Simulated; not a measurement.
TaNO:
```xyz
12
Lattice="4.9531 0.0000 0.0000 0.0000 5.0231 0.0000 -0.8836 0.0000 5.0964" Properties=species:S:1:pos:R:3 pbc="T T T"
Ta     0.8247     2.2792     3.6467
Ta     3.2448     2.7439     1.4497
Ta     2.8030     4.7908     3.9979
Ta     1.2665     0.2324     1.0985
N      1.3194     3.7373     4.9969
N      2.7501     1.2858     0.0994
N      2.3083     1.2257     2.6476
N      1.7612     3.7974     2.4488
O      0.0039     1.6412     1.7652
O      4.0656     3.3819     3.3312
O      4.5074     4.1527     0.7830
O     -0.4379     0.8704     4.3134
```

Relaxed with PBEsol. Independent-particle spectrum: no excitons, no local fields, no scissors shift; 0.1 eV broadening; ε₁ of the summed bands alone.

Question: Tabulate the dielectric function from the unnamed program at the PBEsol level (PAW).

Answer: 

```
E (eV)  ε₁ xx  ε₂ xx  ε₁ yy  ε₂ yy  ε₁ zz  ε₂ zz
------  -----  -----  -----  -----  -----  -----
0.0      8.22   0.00   9.83   0.00   8.84   0.00
0.5      8.29   0.00   9.93   0.00   8.93   0.00
1.0      8.51   0.00  10.29   0.00   9.21   0.00
1.5      8.93   0.00  11.02   0.00   9.79   0.00
2.0      9.71   0.00  12.57   0.01  11.10   0.01
2.5     11.66   0.41  16.63   1.79  13.91   2.05
3.0     11.88   3.98  16.03  11.41  11.95   6.03
3.5     13.68   6.06   7.82  11.70   8.46   6.15
4.0     10.12  10.57   6.00   9.40   7.92   6.27
4.5      4.42   9.71   6.27   8.45   7.84   6.39
5.0      5.39   6.50   5.38   7.11   6.89   7.33
5.5      4.65   6.94   5.03   8.88   6.70   6.73
6.0      4.27   7.42   3.96   7.53   6.68   8.50
6.5      3.34   6.24   3.73   7.67   4.94   8.22
7.0      4.08   6.07   4.07   8.29   4.91   9.20
7.5      4.34   6.63   3.74   9.06   3.37   9.09
8.0      4.30   8.37   0.84   9.59   2.50  11.10
8.5      2.29   8.87  -0.34   8.93  -0.48   9.69
9.0      0.10   9.13  -2.20   8.28  -2.09   8.68
9.5     -1.84   7.91  -2.82   6.55  -2.52   6.39
10.0    -2.54   6.14  -2.93   4.77  -2.05   6.05
10.5    -2.97   4.95  -2.49   4.06  -2.63   4.98
11.0    -2.36   4.06  -2.33   3.54  -3.10   4.45
11.5    -2.29   3.29  -2.02   2.65  -2.95   3.12
12.0    -1.96   2.35  -1.41   2.32  -2.43   2.45
```

Question: From ε at 2.4 eV (xx: 11.12 + 0.17i), find n, k, the normal reflectivity and the absorption coefficient.

Answer: n = 3.33, k = 0.025, R = 29 %, α = 2kE/ħc = 6100 cm⁻¹.

With all bands, ε∞ without local fields is 8.45 (xx), 10.1 (yy), 9.08 (zz). DFPT, with local fields, gives 7.96 (xx), 9.84 (yy), 8.84 (zz).

Space group P2_1/c. The first step of the workflow began from a Materials Project structure, measured or hypothetical; the Crystallography Open Database files this formula in space group No. 14, but the cells were not matched. Its standing as an ambient phase is unchecked. The PBEsol relaxation kept the symmetry of its start; of distortions, only those at the zone centre were tested. The run is not spin-polarised. Scalar-relativistic: spin–orbit coupling is off unless named, which matters more the heavier the elements.

Potentials: the later of the program's two PAW sets.
